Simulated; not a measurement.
YbSi2:
```cif
data_Si2Yb
_chemical_formula_sum 'Yb1 Si2'
_space_group_name_H-M_alt 'P6/mmm'
_space_group_IT_number 191
_space_group_name_Hall '-P 6 2'
_cell_length_a 4.00166
_cell_length_b 4.00166
_cell_length_c 3.81328
_cell_angle_alpha 90.000
_cell_angle_beta 90.000
_cell_angle_gamma 120.000
loop_
_atom_site_label
_atom_site_type_symbol
_atom_site_symmetry_multiplicity
_atom_site_Wyckoff_symbol
_atom_site_fract_x
_atom_site_fract_y
_atom_site_fract_z
_atom_site_occupancy
Yb1 Yb 1 a 0.00000 0.00000 0.00000 1
Si1 Si 2 d 0.33333 0.66667 0.50000 1
```

This is the PBEsol-relaxed structure.

Question: All from PBEsol in a plane-wave PAW code, unless another level is named. Give the electronic character.

Answer: metallic (no gap).

Question: Predict the formation energy from the elements (no fitted shifts).

Answer: -0.57 eV/atom.

Question: Predict the density of states at the Fermi level.

Answer: 0.29 states/eV per atom (mean over ±0.08 eV).

Question: Give the gap with spin–orbit coupling.

Answer: none (metallic).

The workflow started from a Materials Project entry (that database holds measured and hypothetical structures alike); the Crystallography Open Database files this formula in space group No. 191, but the cells were not matched. Its standing as an ambient phase is unchecked. The PBEsol relaxation kept the symmetry of its start; of distortions, only those at the zone centre were tested. No spin polarisation was allowed. The 4f shell is in the valence. No Hubbard U is applied. The references are the lowest solids computed at this level, not always the standard phases. Spin–orbit coupling is left out wherever it is not named.

Potentials: the later of the program's two PAW sets.
